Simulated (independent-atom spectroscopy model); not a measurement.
## X-ray reflectivity of Bi₂Se₃ / Al₂O₃

Model calculation of the specular X-ray reflectivity by Parratt recursion with Névot-Croce roughness and Henke factors; no beam divergence or background; θ is the grazing angle of incidence, not 2θ. Photon energy 17479.3 eV; layers from the top.

```csv
layer,density (g/cm³),thickness (nm),roughness of its top (nm)
Bi₂Se₃,6.58,36.2,0.4
Al₂O₃,3.95,substrate,0.11
```

(θ (°), log₁₀ R): (0.060, -0.04), (0.070, -0.05), (0.080, -0.06), (0.090, -0.07), (0.100, -0.08), (0.110, -0.10), (0.120, -0.12), (0.130, -0.15), (0.140, -0.20), (0.150, -0.33), (0.160, -0.62), (0.170, -0.81), (0.180, -1.00), (0.190, -1.31), (0.200, -1.33), (0.210, -1.37), (0.220, -1.61), (0.230, -1.85), (0.240, -1.79), (0.250, -1.77), (0.260, -1.94), (0.270, -2.21), (0.280, -2.25), (0.290, -2.13), (0.300, -2.16), (0.310, -2.37), (0.320, -2.62), (0.330, -2.58), (0.340, -2.45), (0.350, -2.47), (0.360, -2.68), (0.370, -2.94), (0.380, -2.89), (0.390, -2.74), (0.400, -2.73), (0.410, -2.92), (0.420, -3.20), (0.430, -3.20), (0.440, -3.02), (0.450, -2.97), (0.460, -3.10), (0.470, -3.39), (0.480, -3.51), (0.490, -3.31), (0.500, -3.19), (0.510, -3.26), (0.520, -3.52), (0.530, -3.77), (0.540, -3.61), (0.550, -3.43)

The reflectivity stays below one half from 0.15° on. Away from its ends the grid shows 7 minima deeper than 0.02 in log₁₀ R, and log₁₀ R is -3.4 at 0.55°.
